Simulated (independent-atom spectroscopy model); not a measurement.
Simulated microprobe data: single-scattering Monte Carlo (8000 tracks, Dirac elastic cross sections, Joy-Luo stopping), k-ratios against notional pure-element standards, absorption on the way out, no fluorescence or Coster-Kronig feeding. H to Be give no line.

**Question.** At 20 keV and take-off angle 40° a compound of density 7.52 g/cm³ gives the k-ratios Nd Lα 0.387, In Lα 0.544. It holds only these elements. What is its simplest formula?

**Answer.** The composition follows by iterating the matrix correction: Nd₃In₅, with mass fractions Nd 43.0 %, In 57.0 %. The matrix corrections, mass fraction over k-ratio, are Nd 1.11, In 1.05; the escaping fractions of the generated X-rays are Nd 0.83, In 0.78.

Run: 1.0 s of CPU time on 1 thread of Intel(R) Xeon(R) Processor @ 2.60GHz (shared host), peak memory 0.87 GiB. The time includes the standards where they had not yet been cached.
